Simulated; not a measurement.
BeS:
```cif
data_Be2S2
_chemical_formula_sum 'Be2 S2'
_space_group_name_H-M_alt 'P63mc'
_space_group_IT_number 186
_space_group_name_Hall 'P 6c -2c'
_cell_length_a 3.41151
_cell_length_b 3.41151
_cell_length_c 5.62446
_cell_angle_alpha 90.000
_cell_angle_beta 90.000
_cell_angle_gamma 120.000
loop_
_atom_site_label
_atom_site_type_symbol
_atom_site_symmetry_multiplicity
_atom_site_Wyckoff_symbol
_atom_site_fract_x
_atom_site_fract_y
_atom_site_fract_z
_atom_site_occupancy
Be1 Be 2 b 0.66667 0.33333 0.49946 1
S1 S 2 b 0.66667 0.33333 0.12554 1
```

Relaxed with PBEsol.

Q: Give the optical modes at the zone centre with their infrared activity from DFPT, PBEsol (plane waves, PAW).

A: Transverse frequencies, without the LO–TO term; a row sums one degenerate level.

| ω (cm⁻¹) | degeneracy | IR ((D/Å)²/amu) | activity | symmetry |
|---|---|---|---|---|
| 157 | 2 | 0.00 | IR-inactive | E2 |
| 372 | 1 | 0.00 | IR-inactive | B1 |
| 549 | 2 | 0.00 | IR-inactive | E2 |
| 570 | 1 | 17.28 | IR | A1 |
| 579 | 2 | 30.43 | IR | E1 |
| 610 | 1 | 0.00 | IR-inactive | B1 |

Q: How high does the top mode go among those that the LO–TO term moves?

A: 665 cm⁻¹ for q along x, 665 cm⁻¹ for q along y, 666 cm⁻¹ for q along z.

Space group P6_3mc (wurtzite). The start of the workflow was typed in or built on a structure type; neither database checked (COD, Materials Project) lists it. COD files the formula under space group No. 216, so this cell is another polymorph or a model. Whether it is the stable phase at ambient conditions was not checked. Symmetry was held in the PBEsol relaxation; phonons on a q-mesh show no instability.

Potentials: the earlier of the program's two PAW sets. The files were generated under PBE; for other functionals the program regenerates the frozen cores, and for LDA and PBEsol the local potential too.
